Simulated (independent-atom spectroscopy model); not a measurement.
## Nd₃Cu₄P₄O₂: X-ray fluorescence

Material: Nd₃Cu₄P₄O₂, density 6.622 g/cm³ (from a DFT-relaxed cell). Calculated with the Sherman equation for a thick sample under monochromatic light: primary fluorescence only, ideal detector. Only a fixed set of main lines is modelled (Kα, Kβ; from Sc Lℓ, Lη, Lα, Lβ1-4,6,15, Lγ1-3; from Gd Mα and Mβ, which are rough), and Siegbahn partners within 80 eV are merged at their weighted mean. Lines under 1 keV or 0.3 % are left out.

Input settings:

```yaml
task: "xrf"
elements: ["Nd", "Cu", "P", "O"]
counts: [3, 4, 4, 2]
density: 6.622   # g/cm^3
photon_energy: 22.163   # keV
incidence_angle: 90   # deg
take_off_angle: 30   # deg
```

Conditions: 22.163 keV photons, incidence 90°, take-off 30° from the surface.

| energy (keV) | assignment | relative intensity | depth (μm) |
| --- | --- | --- | --- |
| 4.633 | Nd Lℓ | 0.66 | 2.3 |
| 5.146 | Nd Lη | 0.36 | 3.0 |
| 5.228 | Nd Lα1,2 | 22.6 | 3.1 |
| 5.722 | Nd Lβ1 | 16.9 | 3.9 |
| 5.723 | Nd Lβ4 | 3.9 | 3.9 |
| 5.829 | Nd Lβ3 | 6.1 | 4.1 |
| 6.090 | Nd Lβ2,15 | 5.4 | 4.6 |
| 6.604 | Nd Lγ1 | 2.0 | 2.8 |
| 6.894 | Nd Lγ2,3 | 1.4 | 2.4 |
| 8.041 | Cu Kα1,2 | 100.0 | 3.1 |
| 8.905 | Cu Kβ1,3 | 17.2 | 4.0 |

The depth is the 1/e sampling depth of each line in this geometry.

No peak is listed for P, O: its lines are not excited, lie outside the range or fall under the cut.
